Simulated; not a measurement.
YMn2Si2:
```
CELL_PARAMETERS angstrom
     -1.94068     1.94068     5.24712
      1.94068    -1.94068     5.24712
      1.94068     1.94068    -5.24712
ATOMIC_POSITIONS crystal
  Si 0.38216 0.38216 0.00000
  Si 0.61784 0.61784 0.00000
  Mn 0.75000 0.25000 0.50000
  Mn 0.25000 0.75000 0.50000
  Y  0.00000 0.00000 0.00000
```
The run is spin-polarised; directions of the spins, atom by atom: 0 0 ↑ ↑ 0.

Relaxed with r²SCAN. Special points in fractions of this cell's reciprocal vectors: Γ (0.000, 0.000, 0.000); X (0.000, 0.000, 0.500); P (0.250, 0.250, 0.250); N (0.000, 0.500, 0.000); M (0.500, 0.500, -0.500); S (0.284, 0.716, -0.284); S0 (-0.284, 0.284, 0.284); R (-0.068, 0.068, 0.500); G (0.500, 0.500, -0.068).

Question: List the band energies nearest the Fermi level at these points for the unnamed program at the r²SCAN level (PAW).

Answer: In eV from the Fermi level; about four levels below and three above (degenerate sets whole), none deeper than 8.9 eV; points with the same levels are listed once.

| k | below | above |
|---|---|---|
| Γ ↑ | -1.42 -0.59 -0.59 -0.48 | 0.43 2.03 2.03 |
| X ↑ | -1.85 -1.72 -1.54 -1.53 | 0.49 0.75 2.87 |
| P ↑ | -1.80 -1.80 -1.54 -1.53 | 0.64 0.64 2.42 |
| N ↑ | -1.95 -1.93 -1.57 -0.09 | 1.16 1.29 3.18 |
| M ↑ | -1.41 -0.78 -0.37 -0.37 | 0.43 0.90 2.98 2.98 |
| S ↑ | -1.70 -0.35 -0.20 -0.04 | 2.08 3.21 3.97 |
| R ↑ | -1.94 -1.58 -1.55 -1.19 | 0.49 0.85 2.79 |
| Γ ↓ | -1.63 -1.24 -1.24 -0.41 | 0.28 0.73 1.59 1.59 |
| X ↓ | -1.66 -0.93 -0.78 -0.45 | 1.54 1.66 1.80 |
| P ↓ | -1.96 -0.76 -0.59 -0.59 | 1.60 1.60 1.81 |
| N ↓ | -2.24 -1.67 -1.50 -0.45 | 0.11 0.40 0.49 |
| M ↓ | -1.50 -1.50 -1.36 -0.69 | 2.04 2.04 2.38 |
| S ↓ | -1.62 -1.02 -0.61 -0.45 | 0.16 0.95 1.40 |
| R ↓ | -1.49 -1.01 -0.73 -0.49 | 1.59 1.67 1.78 |

Space group I4/mmm. The workflow started from an entry of the Crystallography Open Database (COD). Its standing as an ambient phase is unchecked. Symmetry was held in the r²SCAN relaxation; its stability against distortions is not shown here. The final state is ferromagnetic, not a proven ground state: the real compound is antiferromagnetic, with ferromagnetic Mn layers stacked antiparallel, an order that this primitive cell cannot hold. The program gave a warning on the electronic state, which may not be the lowest. Scalar-relativistic: spin–orbit coupling is off unless named, which matters more the heavier the elements.

Potentials: the later of the program's two PAW sets.
